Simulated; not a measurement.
In PBEsol (plane waves, PAW), Ni3Ge in the Cu3Au type structure (Pm-3m) relaxes to a = 3.525 Å. Ni has 12 nearest neighbours from 2.49 Å (cuboctahedral); Ge has 12 nearest neighbours from 2.49 Å (cuboctahedral). Against the elements it lies at -0.34 eV/atom, with no fitted shifts.

Electronic character: metallic (no gap). Gap from PBEsol with spin–orbit coupling: none (metallic).

An equation-of-state fit gives a bulk modulus of 218 GPa. The relaxed-ion elastic constants in GPa are C11 = 321, C12 = 168, C44 = 121. The elastic constants imply a Debye temperature near 490 K. The highest mode at Γ lies at 299 cm^-1.

The first step of the workflow began from a Materials Project structure, measured or hypothetical; the Crystallography Open Database copy checked does not list it. Its standing as an ambient phase is unchecked. Symmetry was held in the PBEsol relaxation; of distortions, only those at the zone centre were tested. The run is not spin-polarised. As this level gives no gap, shear constants depend on the k-mesh and smearing (Fermi–Dirac, 0.1 eV here). As this level gives no gap, phonon frequencies hold no LO–TO term and depend on the k-mesh and smearing (Fermi–Dirac, 0.1 eV here). The references are the lowest solids computed at this level, not always the standard phases. Spin–orbit coupling is left out wherever it is not named.

Potentials: the later of the program's two PAW sets.
